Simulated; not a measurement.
Monolayer ZrP4Si2 (MA2Z4 (octahedral core, outer Z over the far inner Z)-type, P-3m1 in the vacuum cell, 7 atoms) under equal strain ε along x and y, atoms relaxed, r²SCAN+D4 (plane waves, PAW). Strained cells keep size and symmetry, so buckling is not allowed; words on stability below refer to the unstrained layer.

| ε (%) | tension xx (N/m) |
|---|---|
| -4 | ? |
| -2 | -4.75 |
| 0 | -0.01 |
| 2 | 4.31 |
| 4 | 7.97 |

Q: Fit the shown tensions and predict the withheld one.

A: A parabola gives σ = 0.03 + 225.9ε + (-675)ε² N/m, whose slope estimates C11 + C12. At ε = -0.04 that is -10.09 N/m. The run itself gave -9.92 N/m.

The layer was typed in or built on a layer type; whether it exists free-standing was not checked. The r²SCAN+D4 relaxation kept the symmetry of its start; whether a distortion lowers the energy is not shown. The run is not spin-polarised.

Potentials: the later of the program's two PAW sets.
